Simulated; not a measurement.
Ta2C:
```yaml
crystal:
  lattice:
    - [3.06979, 0.00000, 0.00000]
    - [-1.53490, 2.65852, 0.00000]
    - [0.00000, 0.00000, 31.00000]
  atoms:
    - { symbol: Ta, position: [0.66667, 0.33333, 0.46086] }
    - { symbol: C, position: [0.00000, 0.00000, 0.50000] }
    - { symbol: Ta, position: [0.33333, 0.66667, 0.53914] }
```
Free-standing layer in the xy plane with vacuum along z and no interaction between images.

In-plane strain on the r²SCAN+D4-relaxed layer, atoms relaxed; r²SCAN+D4 (plane waves, PAW). Strained cells keep their symmetry and size, so buckling under compression is not allowed; words on stability below refer to the unstrained layer.

| strain x / y (%) | ΔE (meV/atom) | tension xx (N/m) | tension yy (N/m) | thickness (Å) | work function (eV) |
|---|---|---|---|---|---|
| -4 / -4 | 97.1 | -15.53 | -15.53 | 2.51 | 4.95 |
| -2 / -2 | 23.3 | -7.17 | -7.17 | 2.47 | 4.89 |
| -1 / 0 | (withheld) | (withheld) | (withheld) | (withheld) | (withheld) |
| 0 / 0 | 0.0 | 0.00 | 0.00 | 2.43 | 4.87 |
| 1 / 0 | 1.8 | 2.07 | 1.09 | 2.42 | 4.87 |
| 2 / 2 | 21.0 | 5.83 | 5.83 | 2.39 | 4.87 |
| 4 / 4 | (withheld) | (withheld) | (withheld) | (withheld) | (withheld) |

### Question
Complete the blanks.

### Answer

- 4 / 4, ΔE (meV/atom): 77.2
- 4 / 4, tension xx (N/m): 9.86
- 4 / 4, tension yy (N/m): 9.86
- 4 / 4, thickness (Å): 2.33
- 4 / 4, work function (eV): 4.89
- -1 / 0, ΔE (meV/atom): 1.9
- -1 / 0, tension xx (N/m): -2.28
- -1 / 0, tension yy (N/m): -1.09
- -1 / 0, thickness (Å): 2.44
- -1 / 0, work function (eV): 4.87

Space group P-3m1 (1T M2X-type). The layer was typed in or built on a layer type; whether it exists free-standing was not checked. The r²SCAN+D4 relaxation kept the symmetry of its start; its stability against distortions is not shown here. The workflow began spin-polarised and lost its moments. Spin–orbit coupling is left out wherever it is not named.

Potentials: the later of the program's two PAW sets.
